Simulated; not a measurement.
**Energy landscape near a SrMg structure**

Level of theory: DFT PBE, scalar-relativistic, plane waves, PAW.

Settings: cutoff 420 eV, Γ-centred mesh 10×10×10 on the computed 2-atom cell, Gaussian smearing of 0.10 eV; no spin polarisation.

Reference cell:

```xyz
2
Lattice="0.0000 3.4995 3.4995 3.4995 0.0000 3.4995 3.4995 3.4995 0.0000" Properties=species:S:1:pos:R:3 pbc="T T T"
Sr    3.4995    3.4995    3.4995
Mg    0.0000    0.0000    0.0000
```

Each variant moves atoms of this cell by the vectors given, if any (Å), and then applies a symmetric strain (tensor components, Cartesian axes). The reference cell isn't relaxed at this level. Energies are per atom at zero smearing, counted from the lowest variant. Pressure is positive in compression.

1. strain (xx yy zz yz xz xy, %) -0.86 -0.86 -0.86 0.00 0.00 0.00
2. no strain; moves: Sr1 (-0.015, -0.004, 0.042)
3. no strain; moves: Sr1 (0.000, 0.090, 0.000)
4. strain (xx yy zz yz xz xy, %) 0.32 -0.04 -0.61 0.04 0.13 0.12; moves: Sr1 (-0.009, -0.035, 0.048); Mg2 (0.009, 0.035, -0.048)
5. strain (xx yy zz yz xz xy, %) 1.49 1.49 1.49 0.00 0.00 0.00

Order the variants by energy, lowest first.

2 (0.0 meV/atom), 1 (1.1 meV/atom), 5 (2.0 meV/atom), 3 (2.8 meV/atom), 4 (6.3 meV/atom). Neighbours within 1 meV/atom are level.

Order them by pressure, highest first.

1 (0.51 GPa), 4 (0.18 GPa), 3 (0.11 GPa), 2 (0.09 GPa), 5 (-0.55 GPa).

Run times: 5 timed runs behind this (PBE single point; inputs of 2 atoms) took 5.6 to 88 s of wall time each (median 18 s), on one thread (processor not recorded). Launch command: `dft run input.yaml --threads 1 --pin off --max-ram 1331MiB --backend cpu --events-out ev --progress --plain --runs-dir out`. The program was a development build.
